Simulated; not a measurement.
NiCl2:
```xyz
3
Lattice="1.7089 0.9866 6.1372 -1.7089 0.9866 6.1372 0.0000 -1.9733 6.1372" Properties=species:S:1:pos:R:3 pbc="T T T"
Ni     0.0000     0.0000     0.0000
Cl     0.0000     0.0000     4.8508
Cl     0.0000     0.0000    13.5609
```
The run is spin-polarised.

This is the PBEsol-relaxed structure.

Task: All from plane-wave PAW PBEsol, unless another level is named. Predict the static dielectric constant ε0 (ions relaxed, cell fixed).

Result: 7.59 (xx = yy), 3.24 (zz).

Task: And the Born charges (a third of the trace)?

Result: Ni +1.51, Cl -0.76 e.

Space group R-3m. The workflow started from a Materials Project entry (that database holds measured and hypothetical structures alike); the Crystallography Open Database files this formula in space group No. 166, but the cells were not matched. Its standing as an ambient phase is unchecked. Symmetry was held in the PBEsol relaxation; of distortions, only those at the zone centre were tested. Spin order of the final state: ferromagnetic, chosen from 4 collinear starts compared on coarse meshes (ties went to the first, and starts can fall back to one state), not a proven ground state; ferromagnetic layers stacked antiparallel came out marginally lower. No Hubbard U is applied. A crystal of weakly bound layers computed without a dispersion correction: the cell and the soft elastic constants depend strongly on that.

Potentials: the later of the program's two PAW sets.
